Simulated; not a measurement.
Input:

MnTlCl$_{3}$:
```
CELL_PARAMETERS angstrom
      0.00000     5.00279     5.00279
      5.00279     0.00000     5.00279
      5.00279     5.00279     0.00000
ATOMIC_POSITIONS crystal
  Mn 0.00000 0.00000 0.00000
  Tl 0.75000 0.75000 0.75000
  Cl 0.25000 0.75000 0.75000
  Cl 0.25000 0.75000 0.25000
  Cl 0.25000 0.25000 0.75000
  Mn 0.50000 0.50000 0.50000
  Tl 0.25000 0.25000 0.25000
  Cl 0.75000 0.25000 0.25000
  Cl 0.75000 0.25000 0.75000
  Cl 0.75000 0.75000 0.25000
```
The run is spin-polarised; directions of the spins, atom by atom: ↑ 0 0 0 0 ↓ 0 0 0 0.

This is the r²SCAN-relaxed structure.

All from r²SCAN (plane waves, PAW), unless another level is named. Estimate the band gap.

3.67 eV (direct).

What about the formation energy from the elements (no fitted shifts)?

-1.41 eV/atom.

What about the electron effective mass?

0.96, 0.96, 1.1 mₑ (principal values).

And the valence-band maximum?

at L.

Space group Pm-3m (cubic perovskite). The first step of the workflow began from a Materials Project structure, measured or hypothetical; the Crystallography Open Database copy checked does not list it. Whether it is the stable phase at ambient conditions was not checked. The cell was relaxed with r²SCAN under the symmetry of its start, as lowered by the spin order; whether a distortion lowers the energy is not shown. The final state is antiferromagnetic, chosen from 4 collinear starts compared on coarse meshes (ties went to the first, and starts can fall back to one state), not a proven ground state. Other orbital occupations within this spin state were not tried. No Hubbard U is applied. The references are the lowest solids computed at this level, not always the standard phases (solids in place of the gases). The manganese reference at this level is a Cmcm phase, not α-Mn. Spin–orbit coupling is left out wherever it is not named.

Potentials: the later of the program's two PAW sets.
